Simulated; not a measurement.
## Formation energy of NaGa (CsCl type)

```xyz
2
Lattice="3.6065 0.0000 0.0000 0.0000 3.6065 0.0000 0.0000 0.0000 3.6065" Properties=species:S:1:pos:R:3 pbc="T T T"
Na    0.0000    0.0000    0.0000
Ga    1.8032    1.8032    1.8032
```

The cell comes from a relaxation on PAW files under the same functional, begun from a prototype that needn't be the stable phase.

All numbers are PBE results (scalar-relativistic) from the program, with a Γ-centred 11×11×11 k mesh, Fermi–Dirac smearing of 0.05 eV, no spin polarisation. Methods: LAPW: all electrons, basis error target 0.5 meV/atom; PAW: frozen-core files, cutoff 420 eV.

The elements are taken as Ga alpha-Ga, Na bcc, each relaxed on PAW files under the same functional and computed by the same method as the compound; zero-point and thermal terms are left out.

Problem. What is the formation energy by LAPW, and how far do the other methods lie from it?

Solution. 0.066 eV/atom; PAW -0.2 meV/atom. The compound is unstable against these elements; other compounds of the system weren't compared.

Problem. Give the LAPW value for one formula unit in kJ/mol.

Solution. 0.066 eV/atom × 2 atoms × 96.485 kJ/(mol·eV) = 12.7 kJ/mol, at zero temperature and without zero-point motion.

Problem. How does the cell move when LAPW relaxes it further?

Solution. It takes no step: the LAPW pressure of -0.02 GPa and the forces already lie within the run's tolerances.

Problem. What Bader charges does the PAW density give?

Solution. Na1 +0.74 e, Ga2 -0.74 e.

Run times: 3 timed runs behind this (inputs of 2 atoms) needed 12 to 14 s of wall time each, on one thread of AMD EPYC 7R43 (Zen 3). Launch command: `dft run input.yaml --threads 1 --pin off --max-ram 2048MiB --backend cpu --events-out ev --progress --plain --runs-dir out`. The hosts were shared with other jobs. The program was a development build.
